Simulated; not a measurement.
From formation energies to a reaction energy: VSn

Theory: DFT PBE, scalar-relativistic, plane waves, PAW. All cells share a 420 eV cutoff and Γ-centred k meshes spaced at most about 0.3 Å⁻¹ (about 0.25 or finer for metals, 2π included). Spin is collinear in cells that carry moments; the others ran without spin or lost their moments.

The zero of energy is the elements' standard structures at the same level; no fitted shifts are applied. The references include grey tin.

All energies are static (0 K, no zero-point motion). Another magnetic order may lie lower.

A trial structure of VSn (reached from: PrSb type (Fm-3m); relaxed: space group Fm-3m (No. 225), a = 5.470 Å) has a formation energy of 0.536 eV/atom. At its composition the lowest mixture among the elements and 2 reference phases computed alike (others may be missing) consists of these:

| phase | source | ΔE_f (eV/atom) |
| --- | --- | --- |
| V3Sn (Pm-3n) | Materials Project | -0.063 |
| VSn2 (Fddd) | COD | -0.048 |

Task: Write the balanced decomposition and find its energy per atom, per formula unit and per mole of formula units.

Result: Balancing V and Sn gives 5 VSn → V3Sn + 2 VSn2. The left side holds 10 atoms, and the products take 4/10 (V3Sn) and 6/10 (VSn2) of them. The mixture therefore lies at 4/10 × (-0.063) + 6/10 × (-0.048) = -0.054 eV/atom. The reaction energy is -0.054 − (0.536) = -0.590 eV/atom. Times 2 atoms that is -1.180 eV per VSn, and times 96.485 it is -114 kJ per mole of VSn. Decomposition is downhill, so the trial structure is unstable against this mixture.
